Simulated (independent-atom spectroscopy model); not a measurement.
## X-ray reflectivity of Ag / Al₂O₃

Simulated: specular X-ray reflectivity by Parratt recursion with Névot-Croce roughness and Henke factors; no beam divergence or background; θ is the grazing angle of incidence, not 2θ. Photon energy 8047.8 eV; layers from the top.

```tsv
layer	density (g/cm³)	thickness (nm)	roughness of its top (nm)
Ag	10.39	3.45	0.63
Al₂O₃	3.95	substrate	0.71
```

(θ (°), log₁₀ R): (0.100, -0.02), (0.150, -0.03), (0.200, -0.05), (0.250, -0.07), (0.300, -0.28), (0.350, -0.52), (0.400, -0.69), (0.450, -0.84), (0.500, -0.99), (0.550, -1.14), (0.600, -1.29), (0.650, -1.44), (0.700, -1.59), (0.750, -1.75), (0.800, -1.91), (0.850, -2.08), (0.900, -2.26), (0.950, -2.45), (1.000, -2.65), (1.050, -2.86), (1.100, -3.09), (1.150, -3.33), (1.200, -3.59), (1.250, -3.85), (1.300, -4.10), (1.350, -4.28), (1.400, -4.36), (1.450, -4.37), (1.500, -4.35), (1.550, -4.33), (1.600, -4.33), (1.650, -4.35), (1.700, -4.39), (1.750, -4.44), (1.800, -4.51), (1.850, -4.59), (1.900, -4.68), (1.950, -4.79), (2.000, -4.91), (2.050, -5.03), (2.100, -5.18), (2.150, -5.33), (2.200, -5.49), (2.250, -5.66), (2.300, -5.84), (2.350, -6.03), (2.400, -6.23), (2.450, -6.42), (2.500, -6.60), (2.550, -6.76)

The reflectivity stays below one half from 0.35° on. Away from its ends the grid shows 1 minimum deeper than 0.02 in log₁₀ R, and log₁₀ R is -6.8 at 2.55°.
